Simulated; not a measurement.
SiO2 (C222_1), relaxed with r²SCAN (plane waves, PAW): a = 4.931 Å, b = 8.821 Å, c = 8.205 Å, α = 90.00°, β = 90.00°, γ = 90.00°.

```
Item                             Value
-------------------------------  -----
gap (eV)                          6.33
ΔH_f (eV/atom)                   -2.99
B₀ by P(V) fit (GPa)              18.9
electron conductivity mass (mₑ)   0.55
```

### Question
The same phase is relaxed and computed with LDA in the same code. What are the cell and these values now?

### Answer
a = 4.8988 Å, b = 8.8031 Å, c = 8.1353 Å, α = β = γ = 90.00°.

- gap (eV): 5.55
- ΔH_f (eV/atom): -2.92
- B₀ by P(V) fit (GPa): 15.7
- electron conductivity mass (mₑ): 0.55

Not the usual ambient phase: SiO2, C222_1 (Si on 8c, O on 8c, O on 4b, O on 4a). All cells were relaxed under the symmetry of their starts (and spin orders); stability against distortions was not tested throughout.

Potentials: the later of the program's two PAW sets.

The program is a plane-wave DFT code.

Formation energies count from the lowest solids of the elements computed at the same level, not from gases.
